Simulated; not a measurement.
P:
```xyz
1
Lattice="2.4332 0.0000 0.0000 0.0000 2.4332 0.0000 0.0000 0.0000 2.4332" Properties=species:S:1:pos:R:3 pbc="T T T"
P      0.0000     0.0000     0.0000
```

Relaxed with the unnamed program at the r²SCAN level (PAW). Indices refer to the conventional cell of Pm-3m, a = 2.433 Å, b = 2.433 Å, c = 2.433 Å, α = 90.00°, β = 90.00°, γ = 90.00°.

**Question.** Simulate the powder diffraction pattern (Cu Kα1, λ = 1.54056 Å; lines above 1 %) up to 2θ = 90°.

**Answer.** Simulated powder pattern, Cu Kα1, λ = 1.54056 Å (kinematic, ideal powder, no thermal factors, no anomalous dispersion; the 30 strongest lines at most, above 1 %, up to 2θ = 90°):

```json
[
 {"2θ (°)": "36.91", "d (Å)": "2.433", "I/Imax (%)": "100", "hkl": "(100)"},
 {"2θ (°)": "53.19", "d (Å)": "1.721", "I/Imax (%)": "64", "hkl": "(110)"},
 {"2θ (°)": "66.50", "d (Å)": "1.405", "I/Imax (%)": "22", "hkl": "(111)"},
 {"2θ (°)": "78.56", "d (Å)": "1.217", "I/Imax (%)": "10", "hkl": "(200)"}
]
```

This is a known high-pressure phase of the composition, computed here at zero pressure and temperature. The cell was relaxed with r²SCAN under the symmetry of its start; phonons on a q-mesh show no instability.

Potentials: the later of the program's two PAW sets.
